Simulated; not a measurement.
ZrN:
```cif
data_N3Zr3
_chemical_formula_sum 'Zr3 N3'
_space_group_name_H-M_alt 'P 1'
_space_group_IT_number 1
_cell_length_a 4.43180
_cell_length_b 4.43180
_cell_length_c 4.43180
_cell_angle_alpha 90.000
_cell_angle_beta 90.000
_cell_angle_gamma 90.000
loop_
_space_group_symop_operation_xyz
  'x, y, z'
loop_
_atom_site_label
_atom_site_type_symbol
_atom_site_fract_x
_atom_site_fract_y
_atom_site_fract_z
_atom_site_occupancy
Zr1 Zr 0.00000 0.50000 0.50000 1
Zr2 Zr 0.50000 0.00000 0.50000 1
Zr3 Zr 0.50000 0.50000 0.00000 1
N1 N 0.50000 0.00000 0.00000 1
N2 N 0.00000 0.50000 0.00000 1
N3 N 0.00000 0.00000 0.50000 1
```

This is the PBEsol-relaxed structure.

All from plane-wave PAW PBEsol, unless another level is named. Predict the Hill bulk and shear moduli.

188 and 70.2 GPa.

Predict the highest zone-centre frequency.

457 cm⁻¹.

Space group Pm-3m. The start of the workflow was typed in or built on a structure type; neither database checked (COD, Materials Project) lists it. It is not the phase usual at ambient conditions (space group No. 225). The cell was relaxed with PBEsol under the symmetry of its start; whether a distortion lowers the energy is not shown. No spin polarisation was allowed. The volume moved by 17 % from the start of the relaxation. With an odd number of electrons in the cell and no spin polarisation, the count alone makes it a metal. As this level gives no gap, shear constants depend on the k-mesh and smearing (Fermi–Dirac, 0.1 eV here). As this level gives no gap, phonon frequencies hold no LO–TO term and depend on the k-mesh and smearing (Fermi–Dirac, 0.1 eV here).

Potentials: the earlier of the program's two PAW sets. The files were generated under PBE; for other functionals the program regenerates the frozen cores, and for LDA and PBEsol the local potential too.
